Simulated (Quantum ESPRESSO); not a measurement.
Field gradients of Na₂S from PBE PAW (JTH datasets; density from pw.x of a modified build of Quantum ESPRESSO, gradients reconstructed from it by a script), 30 Ha, k-mesh 6×6×6 through Γ:

```yaml
crystal:
  lattice:
    - [0.00000, 3.21666, 3.31414]
    - [3.21666, 0.00000, 3.31414]
    - [3.21666, 3.21666, 0.00000]
  atoms:
    - { symbol: Na, position: [0.25000, 0.25000, 0.25000] }
    - { symbol: Na, position: [0.75000, 0.75000, 0.75000] }
    - { symbol: S, position: [0.00000, 0.00000, 0.00000] }
```
The cell was made here from a computed Materials Project entry: strained by +2 % along the cube axis and by -1 % across it, atoms relaxed (PBE without dispersion, pw.x of Quantum ESPRESSO, symmetry kept). The parent is Na2S in Fm-3m; whether this form has been observed was not checked. Stability against distortions was not tested.

Vzz is the sum of three terms, each taken along its main axis: the smooth valence density, the ions (nucleus and frozen core) with the augmentation charges of all other spheres, and the all-electron minus smooth density in the atom's own sphere. The split hangs on the datasets.  Cores are frozen. Against all-electron runs on small test molecules, this scheme's |Vzz| missed by −3 % on S.

```
site        smooth valence density  ions and other spheres  own sphere  Vzz (a.u.)
----------  ----------------------  ----------------------  ----------  ----------
S (atom 3)                  -0.006                   0.008         ___         ___
```

**Question.** Fill in the missing entries.

**Answer.** 
- S (atom 3), own sphere: 0.030
- S (atom 3), Vzz (a.u.): 0.032
